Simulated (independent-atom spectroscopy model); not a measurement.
X-ray reflectivity of La / HfN / MgO

Model calculation of the specular X-ray reflectivity by Parratt recursion with Névot-Croce roughness and Henke factors; no beam divergence or background; θ is the grazing angle of incidence, not 2θ. Photon energy 8047.8 eV; layers from the top.

```
layer  density (g/cm³)  thickness (nm)  roughness of its top (nm)
   La             6.11            5.84                       0.63
  HfN            13.17            19.6                       0.66
  MgO             3.58       substrate                       0.94
```

(θ (°), log₁₀ R): (0.090, -0.04), (0.130, -0.06), (0.170, -0.08), (0.210, -0.10), (0.250, -0.13), (0.290, -0.17), (0.330, -0.22), (0.370, -0.29), (0.410, -0.42), (0.450, -0.70), (0.490, -1.65), (0.530, -2.47), (0.570, -1.57), (0.610, -1.65), (0.650, -2.42), (0.690, -2.01), (0.730, -1.77), (0.770, -2.03), (0.810, -2.65), (0.850, -2.47), (0.890, -2.31), (0.930, -2.57), (0.970, -3.33), (1.010, -3.60), (1.050, -3.27), (1.090, -3.50), (1.130, -4.15), (1.170, -4.15), (1.210, -4.21), (1.250, -5.13), (1.290, -4.15), (1.330, -3.73), (1.370, -3.73), (1.410, -4.00), (1.450, -4.17), (1.490, -3.99), (1.530, -3.94), (1.570, -4.12), (1.610, -4.47), (1.650, -4.64), (1.690, -4.61), (1.730, -4.76), (1.770, -5.21), (1.810, -6.03), (1.850, -6.31), (1.890, -6.54), (1.930, -7.46), (1.970, -6.04), (2.010, -5.70), (2.050, -5.67), (2.090, -5.73), (2.130, -5.69), (2.170, -5.62), (2.210, -5.65), (2.250, -5.77), (2.290, -5.92), (2.330, -6.02), (2.370, -6.12), (2.410, -6.29), (2.450, -6.56)

The reflectivity stays below one half from 0.41° on. Away from its ends the grid shows 9 minima deeper than 0.02 in log₁₀ R, and log₁₀ R is -6.6 at 2.45°.
